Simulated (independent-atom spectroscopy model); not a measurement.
**GeF₂: X-ray fluorescence**

Material: GeF₂, density 3.659 g/cm³ (from a cell in the Crystallography Open Database). Simulated primary fluorescence of a thick homogeneous sample (Sherman equation, xraylib cascade cross sections); no secondary enhancement or detector response. Only a fixed set of main lines is modelled (Kα, Kβ; from Sc Lℓ, Lη, Lα, Lβ1-4,6,15, Lγ1-3; from Gd Mα and Mβ, which are rough), and Siegbahn partners within 80 eV are merged at their weighted mean. Lines under 1 keV or 0.3 % are left out.

Conditions: 59.54 keV photons, incidence 60°, take-off 40° from the surface.

```csv
energy (keV),assignment,relative intensity,depth (μm)
9.876,"Ge Kα1,2",100.0,60
10.980,"Ge Kβ1,3",19.0,79
11.101,Ge Kβ2,0.42,81
```

The depth is the 1/e sampling depth of each line in this geometry.

No peak is listed for F: its lines are not excited, lie outside the range or fall under the cut.
